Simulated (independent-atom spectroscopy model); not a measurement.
Simulated: specular X-ray reflectivity by Parratt recursion with Névot-Croce roughness and Henke factors; no beam divergence or background; θ is the grazing angle of incidence, not 2θ. Photon energy 8047.8 eV (λ = 1.5406 Å).

Problem. A film of W lies on Si (density 2.33 g/cm³, roughness 0.67 nm). What thickness, density and surface roughness give this curve?

```
θ (°)  log₁₀ R
  0.1    -0.01
 0.15    -0.02
  0.2    -0.03
 0.25    -0.04
  0.3    -0.05
 0.35    -0.06
  0.4    -0.08
 0.45    -0.12
  0.5    -0.19
 0.55    -0.37
  0.6    -0.93
 0.65    -1.51
  0.7    -1.15
 0.75    -1.19
  0.8    -1.53
 0.85    -2.18
  0.9    -2.33
 0.95    -1.95
    1    -1.86
 1.05    -1.99
  1.1    -2.33
 1.15    -2.82
  1.2    -2.84
 1.25    -2.55
  1.3    -2.45
 1.35    -2.53
  1.4    -2.75
 1.45    -3.08
  1.5    -3.24
 1.55    -3.09
  1.6    -2.96
 1.65    -2.96
  1.7    -3.08
 1.75    -3.29
  1.8    -3.47
 1.85    -3.49
  1.9    -3.40
 1.95    -3.36
    2    -3.40
 2.05    -3.51
  2.1    -3.65
 2.15    -3.74
  2.2    -3.74
 2.25    -3.71
  2.3    -3.71
 2.35    -3.76
  2.4    -3.84
 2.45    -3.92
  2.5    -3.97
 2.55    -3.98
```

Solution. The curve was made with thickness 12.7 nm, density 17.9 g/cm³ and roughness 0.1 nm. In a fit the fringe spacing fixes the thickness, the fringe contrast, and the critical angle where the film's is the higher one, the density, and the decay at high angle the roughness. Three successive clear minima on this grid, from 1.5° to 2.2°, give λ/(2Δsin θ) ≈ 13 nm without a refraction correction.
